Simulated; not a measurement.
Q: Each is relaxed and computed with DFT-r²SCAN with PAW potentials. Which is the only one with a gap?
A. PrH3, I4/mmm (Pr on 2a, H on 4d, H on 2b)
B. PrHSe, P6_3/mmc (Pr on 2c, H on 2d, Se on 2a)
C. EuSbAu, P6_3/mmc (Eu on 2a, Sb on 2c, Au on 2d)
D. NbH, Cmme (Nb on 4g, H on 4a)

A: B, PrHSe, P6_3/mmc (Pr on 2c, H on 2d, Se on 2a). PrHSe: gap 0.63 eV; PrH3: metal; EuSbAu: metal; NbH: metal. Caveat: open 4f shells can settle in a state that is not the lowest. Spin orders computed, not proven ground states: PrHSe, P6_3/mmc (Pr on 2c, H on 2d, Se on 2a) ferromagnetic; PrH3, I4/mmm (Pr on 2a, H on 4d, H on 2b) ferromagnetic; EuSbAu, P6_3/mmc (Eu on 2a, Sb on 2c, Au on 2d) ferromagnetic. Standing as an ambient phase not checked: PrHSe, P6_3/mmc (Pr on 2c, H on 2d, Se on 2a); PrH3, I4/mmm (Pr on 2a, H on 4d, H on 2b); EuSbAu, P6_3/mmc (Eu on 2a, Sb on 2c, Au on 2d); NbH, Cmme (Nb on 4g, H on 4a). All cells were relaxed under the symmetry of their starts (and spin orders); stability against distortions was not tested throughout. Rows with no word on spin ran without spin polarisation. No Hubbard U is applied. Scalar-relativistic: spin–orbit coupling is off unless named, which matters more the heavier the elements.

Potentials: the later of the program's two PAW sets.
